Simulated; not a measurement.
# NbCd3: settings compared

The command:

```bash
dft run input.yaml --threads 1 --pin off --max-ram 2560MiB --backend cpu --events-out ev --progress --plain --runs-dir out
```

The input file (plane waves):

```yaml
crystal:
  lattice:
    - [4.431682, 0.0, 0.0]
    - [0.0, 4.431682, 0.0]
    - [0.0, 0.0, 4.323176]
  atoms:
    - { symbol: Cd, position: [0.0, 0.5, 0.5] }
    - { symbol: Cd, position: [0.5, 0.0, 0.5] }
    - { symbol: Cd, position: [0.5, 0.5, 0.0] }
    - { symbol: Nb, position: [0.0, 0.0, 0.0] }
  symmetry: { tolerance: 0.0003 }
kpoints:
  mp_grid: { grid: [4, 4, 4], shift: [0, 0, 0] }
magnetization:
  spin_polarized: false
scf:
  occupations: { method: fermi_dirac }
hamiltonian:
  pseudopotentials: { kind: paw }
  xc: pbe
basis:
  ecutwfc: 420
output:
  forces: true
  stress: true
  eigenvalues: true
```

Origin of the cell: a known structure type with other elements, at an estimated volume, so it need not be a known compound.

The smearing width isn't typed, so it takes its default of 0.1 eV.

Output of this run (shortened):

```
Pseudopotentials: kind: paw
Pseudopotential: Cd, paw, valence charge 20, recommended cutoff 420 eV (normal), Cd.paw
Pseudopotential: Nb, paw, valence charge 13, recommended cutoff 420 eV (normal), Nb.paw
Functional definition: PBE
  exchange = pbe_x(kappa = kappa, mu = beta*pi^2/3)
  correlation = pbe_c(beta = beta)
Crystal: 4 atoms, lattice volume = 84.906 Å³
Basis set: ecut = 420 eV, 1695 PW (Γ), exchange–correlation on 60×60×60 points (8 copies of the dense FFT grid, shifted against one another)
Bands: 44, of which v1, the nominal top of the filled ones, is band 37 counted from 1 (36 counted from 0)
Symmetry: 16 space group operations
Space group: P4/mmm (ITA 123), of the structure as read, at distance tolerance 1.3e-3 Å
k-points: 18 of 64
[… 4 lines left out …]
Initial density: superposition of atomic densities (neutral atoms: chi_scale 0, normalization atom), corrected by the library's trained network
Functional: x = pbe(κ = 0.804, μ = 0.219515), c = pbe(β = 0.066725)
SCF iter   1: F=—  HF=-29315.033654 eV  Δρ=2.68e-3  dr2=1.39e-2
SCF iter   2: F=—  HF=-29315.033684 eV  Δρ=1.38e-3  dr2=3.70e-3
SCF iter   3: F=—  HF=-29315.033263 eV  Δρ=1.41e-4  dr2=1.62e-5
SCF iter   4: F=—  HF=-29315.033302 eV  Δρ=6.52e-5  dr2=3.24e-6
SCF iter   5: F=—  HF=-29315.033302 eV  Δρ=1.82e-5  dr2=4.43e-7
SCF iter   6: F=-29315.033302 eV  HF=-29315.033302 eV  Δρ=4.85e-6  dr2=4.71e-8
SCF 1 converged in 6 iterations: F = -29315.033302 eV  dr2 = 4.71e-8
SCF converged after 6 iterations
Free energy (F): -29315.033302 eV
Harris-Foulkes:  -29315.033302 eV  (|F-HF|=3.29e-8)
Internal energy: -29314.983233 eV  (E = F + TS)
E sigma→0 (E₀):  -29315.008268 eV
Entropy (-TS):   -0.050069 eV (-12.517 meV/atom)
Fermi energy:    14.621236 eV
--- Per-component energies (eV) ---
  E_band       = -1267.823944
  E_kinetic    = 1901.992826
  E_local      = -9747.633498  (includes V_loc(G=0)·N_el)
  E_nonlocal   = 216.037523
  E_hartree    = 4478.508313
  E_xc         = -704.884812
  E_vxc        = -876.853994  (∫ρ·V_xc dr)
  E_paw        = -15317.547562  (= ΣΔE_a)
  E_vpaw       = -1718.390736  (= ΣTr[D̂ρ^β])
  E_aug_tail   = 0.000044  (compensation charges beyond the density's cutoff)
  E_ewald      = -10141.456067
  E_smearing   = -0.050069  (= −TS)
  Σ components = -29315.033302   (vs F -29315.033302, Δ=0.00e0)
--- Forces (eV/Å), atoms counted from 1 ---
  atom   1  Cd     0.000000    -0.000000     0.000000
  atom   2  Cd     0.000000    -0.000000     0.000000
  atom   3  Cd     0.000000     0.000000     0.000000
  atom   4  Nb    -0.000000     0.000000     0.000000
  max |Σ_I F_I| component: 0.0 eV/Å
--- Stress (GPa, compression-positive) ---
       -5.292619       0.000000       0.000000
        0.000000      -5.292619       0.000000
        0.000000       0.000000      -3.934791
  P = ⅓ Tr σ = -4.8400 GPa (-48.400 kbar)
```

The same input was run again with these changes:

1. `hamiltonian.xc` pbe → lc_wpbe
2. `basis.ecutrho_ratio` default → 4; `hamiltonian.xc` pbe → r2scan; `basis.ecutwfc` 420 → "600 eV"
3. `hamiltonian.xc` pbe → r2scan; `accuracy` default → low; `magnetization` { spin_polarized: false } → { spin_polarized: true } (starts: ferro); typed moments: Cd1 3, Cd2 1, Cd3 3, Nb4 3
4. `scf.mixing` default → { algorithm: anderson, beta: 1.5, ndim: 1, preconditioner: none }; `scf.max_iter` default → 50

```tsv
run	end	SCF iterations	P (GPa)	max force component (eV/Å)	moment (μB)	ΔE(σ→0) (meV/atom)
base	converged	6	-4.84	0.000	–	0
1	converged	38	-12.50	0.000	–	–
2	converged	7	-7.19	0.000	–	–
3	converged	25	-7.18	0.000	0.00	–
4	input refused	0	–	–	–	–
```

Energies are compared only where functional, datasets, charge and starting cell are the same.

Not properties of the system: run 3 (too coarse or loose: `accuracy` = low).

Caveats of the base run: no moments, though an odd count or open d shells may carry them; the k mesh is coarse if the cell is a metal.

Run 1: the exchange threshold is loose for a stress.
Run 3: a starting moment was lost; the cutoff lies below the datasets' advice.

The base run ran for 2.3 s on 1 thread of Arm Neoverse V2 (shared host), peak memory 0.35 GiB, from the program's own first density.
